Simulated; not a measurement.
Sensitivity of the gradients in CdSe with Be replacing Cd to the input

This input was run with an electronic-structure code:

```yaml
crystal:
  lattice:
    - [12.9, 0.0, 0.0]
    - [-4.3, 7.4478184726, 0.0]
    - [0.0, 0.0, 14.04]
  atoms:
    - { symbol: Be, position: [0.1111111111, 0.3333333334, 0.0] }
    - { symbol: Cd, position: [0.1111111111, 0.3333333334, 0.5] }
    - { symbol: Cd, position: [0.1111111111, 0.8333333334, 0.0] }
    - { symbol: Cd, position: [0.1111111111, 0.8333333334, 0.5] }
    - { symbol: Cd, position: [0.4444444444, 0.3333333334, 0.0] }
    - { symbol: Cd, position: [0.4444444444, 0.3333333334, 0.5] }
    - { symbol: Cd, position: [0.4444444444, 0.8333333334, 0.0] }
    - { symbol: Cd, position: [0.4444444444, 0.8333333334, 0.5] }
    - { symbol: Cd, position: [0.7777777778, 0.3333333334, 0.0] }
    - { symbol: Cd, position: [0.7777777778, 0.3333333334, 0.5] }
    - { symbol: Cd, position: [0.7777777778, 0.8333333334, 0.0] }
    - { symbol: Cd, position: [0.7777777778, 0.8333333334, 0.5] }
    - { symbol: Cd, position: [0.2222222222, 0.1666666666, 0.25] }
    - { symbol: Cd, position: [0.2222222222, 0.1666666666, 0.75] }
    - { symbol: Cd, position: [0.2222222222, 0.6666666666, 0.25] }
    - { symbol: Cd, position: [0.2222222222, 0.6666666666, 0.75] }
    - { symbol: Cd, position: [0.5555555556, 0.1666666666, 0.25] }
    - { symbol: Cd, position: [0.5555555556, 0.1666666666, 0.75] }
    - { symbol: Cd, position: [0.5555555556, 0.6666666666, 0.25] }
    - { symbol: Cd, position: [0.5555555556, 0.6666666666, 0.75] }
    - { symbol: Cd, position: [0.8888888889, 0.1666666666, 0.25] }
    - { symbol: Cd, position: [0.8888888889, 0.1666666666, 0.75] }
    - { symbol: Cd, position: [0.8888888889, 0.6666666666, 0.25] }
    - { symbol: Cd, position: [0.8888888889, 0.6666666666, 0.75] }
    - { symbol: Se, position: [0.1111111111, 0.3333333334, 0.1925] }
    - { symbol: Se, position: [0.1111111111, 0.3333333334, 0.6925] }
    - { symbol: Se, position: [0.1111111111, 0.8333333334, 0.1925] }
    - { symbol: Se, position: [0.1111111111, 0.8333333334, 0.6925] }
    - { symbol: Se, position: [0.4444444444, 0.3333333334, 0.1925] }
    - { symbol: Se, position: [0.4444444444, 0.3333333334, 0.6925] }
    - { symbol: Se, position: [0.4444444444, 0.8333333334, 0.1925] }
    - { symbol: Se, position: [0.4444444444, 0.8333333334, 0.6925] }
    - { symbol: Se, position: [0.7777777778, 0.3333333334, 0.1925] }
    - { symbol: Se, position: [0.7777777778, 0.3333333334, 0.6925] }
    - { symbol: Se, position: [0.7777777778, 0.8333333334, 0.1925] }
    - { symbol: Se, position: [0.7777777778, 0.8333333334, 0.6925] }
    - { symbol: Se, position: [0.2222222222, 0.1666666666, 0.4425] }
    - { symbol: Se, position: [0.2222222222, 0.1666666666, 0.9425] }
    - { symbol: Se, position: [0.2222222222, 0.6666666666, 0.4425] }
    - { symbol: Se, position: [0.2222222222, 0.6666666666, 0.9425] }
    - { symbol: Se, position: [0.5555555556, 0.1666666666, 0.4425] }
    - { symbol: Se, position: [0.5555555556, 0.1666666666, 0.9425] }
    - { symbol: Se, position: [0.5555555556, 0.6666666666, 0.4425] }
    - { symbol: Se, position: [0.5555555556, 0.6666666666, 0.9425] }
    - { symbol: Se, position: [0.8888888889, 0.1666666666, 0.4425] }
    - { symbol: Se, position: [0.8888888889, 0.1666666666, 0.9425] }
    - { symbol: Se, position: [0.8888888889, 0.6666666666, 0.4425] }
    - { symbol: Se, position: [0.8888888889, 0.6666666666, 0.9425] }
kpoints:
  mp_grid: { grid: [2, 3, 2] }
scf:
  occupations: { method: fermi_dirac, width: 0.01 }
  mixing: { preconditioner: none }
hamiltonian:
  xc: pbe
  pseudopotentials: { kind: paw }
output:
  forces: true
  stress: true
  populations: true
  efg: { quadrupole_moments_barn: { Be: 0.05288 }, contact_densities: true }
```

It converged. Of its output the block on the nuclei alone is shown, without the SCF iterations, energies, forces and stress (one atom of each set, the first 14 sets):

```
--- PAW observables at the nuclei: V_zz in 10²¹ V/m², potentials from the cell's mean, atoms counted from 1 ---
  atom   1  Be V_zz =    +0.100254   η = 0.0225   by run symmetry: allowed   C_q = +0.1282 MHz
            electrostatic potential = -239.450940 V   contact ρ = 238.359841 e/Å³
  atom   2  Cd V_zz =    +2.894819   η = 0.0001   by run symmetry: allowed
            electrostatic potential = -7704.027600 V   contact ρ = 1035910.380849 e/Å³
  atom   3  Cd V_zz =    +2.976945   η = 0.0275   by run symmetry: allowed
            electrostatic potential = -7704.014776 V   contact ρ = 1035910.356080 e/Å³
  atom   4  Cd V_zz =    +3.047104   η = 0.0036   by run symmetry: allowed
            electrostatic potential = -7704.019181 V   contact ρ = 1035910.346306 e/Å³
  atom   5  Cd V_zz =    +2.955658   η = 0.0298   by run symmetry: allowed
            electrostatic potential = -7704.009723 V   contact ρ = 1035910.337501 e/Å³
  atom   6  Cd V_zz =    +3.056128   η = 0.0096   by run symmetry: allowed
            electrostatic potential = -7704.020455 V   contact ρ = 1035910.351822 e/Å³
  atom   7  Cd V_zz =    +2.976218   η = 0.0136   by run symmetry: allowed
            electrostatic potential = -7704.012836 V   contact ρ = 1035910.361700 e/Å³
  atom   9  Cd V_zz =    +2.982830   η = 0.0423   by run symmetry: allowed
            electrostatic potential = -7704.016529 V   contact ρ = 1035910.334417 e/Å³
  atom  10  Cd V_zz =    +3.044278   η = 0.0095   by run symmetry: allowed
            electrostatic potential = -7704.021043 V   contact ρ = 1035910.349509 e/Å³
  atom  11  Cd V_zz =    +3.020168   η = 0.0138   by run symmetry: allowed
            electrostatic potential = -7704.024300 V   contact ρ = 1035910.352190 e/Å³
  atom  12  Cd V_zz =    +3.035381   η = 0.0083   by run symmetry: allowed
            electrostatic potential = -7704.021201 V   contact ρ = 1035910.348650 e/Å³
  atom  13  Cd V_zz =    +3.079103   η = 0.0300   by run symmetry: allowed
            electrostatic potential = -7704.030099 V   contact ρ = 1035910.356760 e/Å³
  atom  14  Cd V_zz =    +3.047931   η = 0.0130   by run symmetry: allowed
            electrostatic potential = -7704.021033 V   contact ρ = 1035910.369308 e/Å³
  atom  16  Cd V_zz =    +3.043948   η = 0.0132   by run symmetry: allowed
            electrostatic potential = -7704.021350 V   contact ρ = 1035910.368390 e/Å³
```

**Question.** Can these gradients be trusted, and how do they compare with a run on standard settings?

**Answer.** They agree with the standard run. Against the standard input the change is `scf.mixing.preconditioner`: not typed → none. A site carries the number of its first atom; V_zz in 10²¹ V/m².

```tsv
site	atom	V_zz standard	η standard	V_zz here	η here
Be	1	0.10	0.02	0.10	0.02
Cd13	13	3.08	0.03	3.08	0.03
Cd14	14	3.05	0.01	3.05	0.01
Cd16	16	3.04	0.01	3.04	0.01
Se25	25	2.06	0.02	2.06	0.02
Se30	30	-1.48	0.03	-1.48	0.03
Se36	36	-1.48	0.02	-1.48	0.02
Se37	37	-1.45	0.01	-1.45	0.01
Se38	38	4.40	0.51	4.40	0.51
Se40	40	4.41	0.50	4.41	0.50
Se46	46	4.41	0.47	4.41	0.47
Se48	48	-1.40	0.14	-1.40	0.14
```

All printed values agree. The table leaves out 32 of the 44 sites, with |V_zz| up to 3.10; their tensors move by 0.01 at most along any direction. Mixing, solver and start steer the path to self-consistency, not the state that is reached here. SCF iterations: 8 and 9.

On the reference run: The defect repeats with the cell of 48 atoms, so it feels its images: sites between two images don't show the values beside a lone defect, and zeros or small values of η there can come from the images' arrangement. Cd and Se carry a gradient in the pure host already, so the values there aren't the defect's effect alone. Without spin–orbit coupling (the program notes it for Cd) the gradients can shift by some per cent, and by up to a factor of two, as the program warns. With a gap of 0.7 eV on this mesh, small gradients can still move by 0.1 × 10²¹ V/m² or more as the k-mesh gets denser. The neighbours have not yet relaxed around the defect (largest force 1.6 eV/Å), so a real crystal will differ.

Run times: of two timed runs behind this (inputs of 48 atoms), the shorter needed 87 s of wall time and the longer 96 s, on 4 threads of AMD EPYC 9R45 (Zen 5). Launch command: `dft run input.yaml --threads 4 --pin off --max-ram 10240MiB --backend cpu --events-out ev --progress --plain --runs-dir out`. The machines were shared, so the times are rough. The program was a development build.
